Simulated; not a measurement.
IrC:
```
CELL_PARAMETERS angstrom
      0.00000     2.17608     2.17608
      2.17608     0.00000     2.17608
      2.17608     2.17608     0.00000
ATOMIC_POSITIONS crystal
  Ir 0.00000 0.00000 0.00000
  C  0.50000 0.50000 0.50000
```

Relaxed with PBEsol. Special points in fractions of this cell's reciprocal vectors: Γ (0.000, 0.000, 0.000); X (0.500, 0.000, 0.500); U (0.625, 0.250, 0.625); K (0.375, 0.375, 0.750); L (0.500, 0.500, 0.500); W (0.500, 0.250, 0.750).

### Question
List the band energies nearest the Fermi level at these points for DFT-PBEsol with spin–orbit coupling with PAW potentials.

### Answer
In eV from the Fermi level; about four levels below and three above (degenerate sets whole), none deeper than 8.9 eV; … stands for higher levels left out; points with the same levels are listed once.

| k | below | above |
|---|---|---|
| Γ | -0.61 -0.61 -0.61 -0.61 | … |
| X | -1.05 -1.05 -0.22 -0.22 | 2.64 2.64 … |
| U | -2.57 -2.57 -1.27 -1.27 | 0.15 0.15 2.18 2.18 |
| L | -1.62 -1.62 -1.43 -1.43 | 0.25 0.25 5.51 5.51 |
| W | -0.87 -0.87 -0.41 -0.41 | 1.10 1.10 2.18 2.18 |

Space group Fm-3m (rock salt). The start of the workflow was typed in or built on a structure type; neither database checked (COD, Materials Project) lists it. Whether it is the stable phase at ambient conditions was not checked. Symmetry was held in the PBEsol relaxation. At this level the phase is dynamically unstable (imaginary phonons). The run is not spin-polarised. Its formation energy is positive at this level, so the cell may be metastable or incomplete.

Potentials: the earlier of the program's two PAW sets. The files were generated under PBE; for other functionals the program regenerates the frozen cores, and for LDA and PBEsol the local potential too.
